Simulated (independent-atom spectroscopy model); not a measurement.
Model calculation of the specular X-ray reflectivity by Parratt recursion with Névot-Croce roughness and Henke factors; no beam divergence or background; θ is the grazing angle of incidence, not 2θ. Photon energy 8047.8 eV (λ = 1.5406 Å).

Question: A film of Ni lies on SiO₂ (density 2.2 g/cm³, roughness 0.87 nm). What thickness, density and surface roughness give this curve?

| θ (°) | log₁₀ R |
| --- | --- |
| 0.1 | 0.00 |
| 0.15 | -0.01 |
| 0.2 | -0.01 |
| 0.25 | -0.02 |
| 0.3 | -0.03 |
| 0.35 | -0.05 |
| 0.4 | -0.17 |
| 0.45 | -0.96 |
| 0.5 | -1.42 |
| 0.55 | -1.15 |
| 0.6 | -1.53 |
| 0.65 | -2.59 |
| 0.7 | -2.23 |
| 0.75 | -1.96 |
| 0.8 | -2.14 |
| 0.85 | -2.71 |
| 0.9 | -3.26 |
| 0.95 | -2.77 |
| 1 | -2.66 |
| 1.05 | -2.88 |
| 1.1 | -3.40 |
| 1.15 | -3.68 |
| 1.2 | -3.35 |
| 1.25 | -3.28 |
| 1.3 | -3.47 |
| 1.35 | -3.88 |
| 1.4 | -4.10 |
| 1.45 | -3.91 |
| 1.5 | -3.85 |
| 1.55 | -4.00 |
| 1.6 | -4.30 |
| 1.65 | -4.51 |
| 1.7 | -4.43 |
| 1.75 | -4.39 |
| 1.8 | -4.50 |
| 1.85 | -4.72 |
| 1.9 | -4.91 |
| 1.95 | -4.92 |
| 2 | -4.91 |
| 2.05 | -5.00 |
| 2.1 | -5.16 |
| 2.15 | -5.33 |
| 2.2 | -5.39 |
| 2.25 | -5.42 |
| 2.3 | -5.50 |
| 2.35 | -5.63 |
| 2.4 | -5.77 |
| 2.45 | -5.86 |
| 2.5 | -5.92 |
| 2.55 | -6.00 |

Answer: The curve was made with thickness 16.6 nm, density 8.66 g/cm³ and roughness 0.53 nm. In a fit the fringe spacing fixes the thickness, the fringe contrast, and the critical angle where the film's is the higher one, the density, and the decay at high angle the roughness. Three successive clear minima on this grid, from 1.15° to 1.65°, give λ/(2Δsin θ) ≈ 18 nm without a refraction correction.
